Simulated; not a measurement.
Input file for the program:

Input:
```yaml
crystal:
  lattice:
    - [0.0, 2.0140208894, 2.0140208894]
    - [2.0140208894, 0.0, 2.0140208894]
    - [2.0140208894, 2.0140208894, 0.0]
  atoms:
    - { symbol: Si, position: [0.0, 0.0, 0.0] }
    - { symbol: C, position: [0.5, 0.5, 0.5] }
kpoints:
  mp_grid: { grid: [17, 17, 17] }
  band_path:
    path:
      - [[0.0, 0.0, 0.0], [0.5, 0.0, 0.5], [0.625, 0.25, 0.625]]  # Γ-X-U
      - [[0.375, 0.375, 0.75], [0.0, 0.0, 0.0], [0.5, 0.5, 0.5], [0.5, 0.25, 0.75], [0.5, 0.0, 0.5]]  # K-Γ-L-W-X
    npoints: 18
hamiltonian:
  xc: r2scan
  pseudopotentials: { kind: paw }
scf:
  n_extra_bands: 8
  convergence: { dr2_threshold: 0.0000000001 }
  occupations: { method: gaussian, width: 0.05 }
checkpoint: { write: metal.run }
output:
  forces: true
  stress: true
  eigenvalues: true
  cutoff_correction: 700 eV
  dos:
    e_range: [-15.0, 12.0]
    de: 0.05
    nscf_kmesh: { grid: [26, 26, 26] }
    projected: { site_lists: { cell: [C, Si] } }
```

Output (shortened):

```
Pseudopotential: Si, paw, valence charge 4
Pseudopotential: C, paw, valence charge 4
Functional definition: r2SCAN
Crystal: 2 atoms, lattice volume = 16.339 Å³
Basis set: ecut = 500 eV, 411 PW (Γ), exchange–correlation on 96×96×96 points (64 copies of the dense FFT grid, shifted against one another)
Bands: 12, of which v1, the nominal top of the filled ones, is band 4 counted from 1 (3 counted from 0)
Symmetry: 48 space group operations
Space group: Fm-3m (ITA 225), of the structure as read, at distance tolerance 2.5e-5 Å
k-points: 165 of 4913
SCF iter   1: F=—  HF=-889.600028 eV  |F-HF|=—  |Δ(HF+E_count)|=         —  Δρ=1.47e-2  dr2=4.14e-2  dr2_τ=2.26e-1  ethr=1.77e-3  ⟨swp⟩=5.9  Hψ=13352  notcnv=0  defer=53
preconditioner: auto → none
SCF iter   2: F=—  HF=-889.684908 eV  |F-HF|=—  |Δ(HF+E_count)|=   8.49e-2  Δρ=5.94e-3  dr2=2.73e-3  dr2_τ=7.00e-4  ethr=5.18e-4  ⟨swp⟩=2.2  Hψ=4932  notcnv=0  defer=301
SCF iter   3: F=—  HF=-889.685793 eV  |F-HF|=—  |Δ(HF+E_count)|=   8.85e-4  Δρ=2.45e-3  dr2=4.34e-4  dr2_τ=2.62e-5  ethr=3.41e-5  ⟨swp⟩=2.0  Hψ=2184  notcnv=0  defer=301
SCF iter   4: F=—  HF=-889.685958 eV  |F-HF|=—  |Δ(HF+E_count)|=   1.65e-4  Δρ=2.20e-4  dr2=6.18e-6  dr2_τ=4.41e-7  ethr=5.42e-6  ⟨swp⟩=2.0  Hψ=2343  notcnv=0  defer=301
SCF iter   5: F=—  HF=-889.685960 eV  |F-HF|=—  |Δ(HF+E_count)|=   2.14e-6  Δρ=6.03e-5  dr2=6.34e-7  dr2_τ=2.37e-8  ethr=7.73e-8  ⟨swp⟩=2.5  Hψ=2259  notcnv=0  defer=301
SCF iter   6: F=—  HF=-889.685960 eV  |F-HF|=—  |Δ(HF+E_count)|=   4.72e-8  Δρ=1.37e-5  dr2=2.97e-8  dr2_τ=6.90e-10  ethr=7.92e-9  ⟨swp⟩=2.4  Hψ=2309  notcnv=0  defer=301
SCF iter   7: F=—  HF=-889.685960 eV  |F-HF|=—  |Δ(HF+E_count)|=   3.57e-9  Δρ=9.17e-7  dr2=1.10e-10  dr2_τ=1.37e-12  ethr=3.71e-10  ⟨swp⟩=2.5  Hψ=2279  notcnv=0  defer=301
SCF iter   8: F=-889.685960 eV  HF=-889.685960 eV  |F-HF|=6.82e-13  |Δ(HF+E_count)|=  4.87e-11  Δρ=3.58e-8  dr2=5.47e-14  dr2_τ=3.12e-15  ethr=1.25e-12  ⟨swp⟩=8.6  Hψ=7730  notcnv=0
SCF 1 converged in 8 iterations: F = -889.685960 eV  dr2 = 5.47e-14
NSCF: frozen V_eff on 110 k-points
NSCF: frozen V_eff on 511 k-points
SCF converged after 8 iterations
Free energy (F): -889.685960 eV
Harris-Foulkes:  -889.685960 eV  (|F-HF|=6.82e-13)
Internal energy: -889.685734 eV  (E = F + TS)
E sigma→0 (E₀):  -889.685847 eV
Entropy (-TS):   -0.000226 eV (-0.113 meV/atom)
Estimated correction to a cutoff of 700 eV: -0.002603 eV
Fermi energy:    14.373410 eV
--- Per-component energies (eV) ---
  E_band       = 53.459853
  E_kinetic    = 140.899711
  E_local      = -51.302402  (includes V_loc(G=0)·N_el)
  E_nonlocal   = 48.069179
  E_hartree    = 19.886218
  E_xc         = -102.527562
  E_vxc        = -120.861592  (∫ρ·V_xc dr)
  E_paw        = -620.036460  (= ΣΔE_a)
  E_vpaw       = -8.985264  (= ΣTr[D̂ρ^β])
  E_aug_tail   = 0.000009  (compensation charges beyond the density's cutoff)
  E_vtau       = 5.867776  (kinetic-family band-sum trace: ∫τ·v_τ [+ j·A + Jᵃ·Aᵃ] dr)
  E_ewald      = -324.573220
  E_core_change = -0.101207  (= ΣΔE_core)
  E_smearing   = -0.000226  (= −TS)
  E_closure    =  0.000000  (closes the sum)
  Σ components = -889.685960   (vs F -889.685960, Δ=0.00e0)
  [band-id]    e_kinetic+e_local+e_nonlocal+2·e_hartree+e_vxc+e_vpaw+e_augmentation_tail+e_vtau = 53.459853   (vs E_band 53.459853, Δ=4.54e-7)
--- Forces (eV/Å), atoms counted from 1 ---
  atom   1  Si     0.00000000     0.00000000     0.00000000
  atom   2  C      0.00000000     0.00000000     0.00000000
  max |Σ_I F_I| component: 0.0 eV/Å
--- Stress (GPa, compression-positive) ---
       -0.000699       0.000000       0.000000
        0.000000      -0.000699       0.000000
        0.000000       0.000000      -0.000699
  P = ⅓ Tr σ = -0.0007 GPa (-0.007 kbar)
--- Band table (eV; the first three rows and the last of 165) ---
  k-point 0: bands = ["-5.2239", "14.3976", "14.3976", "14.3976", "22.7942", "23.7749", "23.7749", "23.7749", "28.3074", "28.3074", "28.3074", "29.0005"]
  k-point 1: bands = ["-5.1349", "13.8879", "14.3373", "14.3373", "22.9301", "23.7434", "23.9387", "23.9387", "26.9721", "26.9721", "28.2399", "30.5462"]
  k-point 2: bands = ["-4.8687", "12.5924", "14.1757", "14.1757", "22.6866", "24.1973", "24.1973", "24.2986", "25.8140", "25.8140", "27.9928", "32.5419"]
  k-point 164: bands = ["2.5187", "5.6777", "6.2811", "7.3138", "19.4641", "23.0006", "24.3673", "25.8270", "31.7726", "32.0598", "38.9985", "39.4392"]
```

Cost: very roughly 25 core-seconds on shared cores.

This is a known high-pressure phase of the composition, computed here at zero pressure and temperature. The r²SCAN relaxation kept the symmetry of its start; whether a distortion lowers the energy is not shown. Its formation energy is positive at this level, so rock-salt SiC is at best metastable at zero pressure.

Potentials: the later of the program's two PAW sets.

The program is a plane-wave DFT code.
